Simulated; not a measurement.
Nb (bcc, W type)

```yaml
crystal:
  lattice:
    - [-1.63612, 1.63612, 1.63612]
    - [1.63612, -1.63612, 1.63612]
    - [1.63612, 1.63612, -1.63612]
  atoms:
    - { symbol: Nb, position: [0.00000, 0.00000, 0.00000] }
```

The slice is a {211} plane (indices of the conventional cell) through the point (0.000, 0.000, 0.000) (fractional), spanned by u = [111] and v = [1 0 -1] in vectors of this cell: u (2.83 Å) and v (4.63 Å, at 90° to u). It covers one period; positions are fractions (u, v).

Computed with PBEsol (plane waves to 420 eV, PAW, scalar-relativistic). k mesh 19×19×19. These are valence fields of a PAW run, semicore shells included where kept as valence: close to a nucleus they are smooth pseudo fields. Nb is run without spin polarisation. Nb was relaxed with its symmetry unable to fall. The relaxation of Nb began in P-1 and ended in this group.

### Question
What is the ELF at the midpoint of the shortest Nb–Nb line in this plane (2.83 Å)?

### Answer
0.25.

### Question
What is the valence density on the shortest Nb–Nb line in this plane (2.83 Å), at its midpoint?

### Answer
0.30 e/Å³.

### Question
Sketch the electrostatic potential energy of an electron, from the cell's mean on this plane as a map.

### Answer
```
|xxxxxxx0034300xxxxxx|
|xxxxxxx0034300xxxxxx|
|xxxxxxx0255520xxxxxx|
|xxxxxx004676400xxxxx|
|xxxxx00367876300xxxx|
|xxxx0025789875200xxx|
|00000357899987530000|
|01134678999998764311|
|55567789999999877655|
|77778888999998888777|
|88888888888888888888|
|99988877777777788899|
|99988766655566678899|
|99887665544455667889|
|98877654444444567788|
|98876654443444566788|
|98877654444444567788|
|99887665544455667889|
|99988766655566678899|
|99988877777777788899|
|88888888888888888888|
|77778888999998888777|
|55567789999999877655|
|01134678999998764311|
|00000357899987530000|
|xxxx0025789875200xxx|
|xxxxx00367876300xxxx|
|xxxxxx004676400xxxxx|
|xxxxxxx0255520xxxxxx|
|xxxxxxx0034300xxxxxx|
|xxxxxxx0034300xxxxxx|
|xxxxxxxx02320xxxxxxx|
```
Scale: ten equal steps from 5.00 (start of '0') to 13.17 (end of '9'), in the order '0123456789'. Values: electrostatic potential energy of an electron, from the cell's mean, in eV. The map has 20 points along u (one character each, u = 0 at the left) and 32 along v (v = 0 in the bottom row). Points within 1 Å of a nucleus are blanked (x), as the pseudised field means little there. Values under 5 eV are set to 5. The zero, the cell's mean, hangs on the PAW cores.
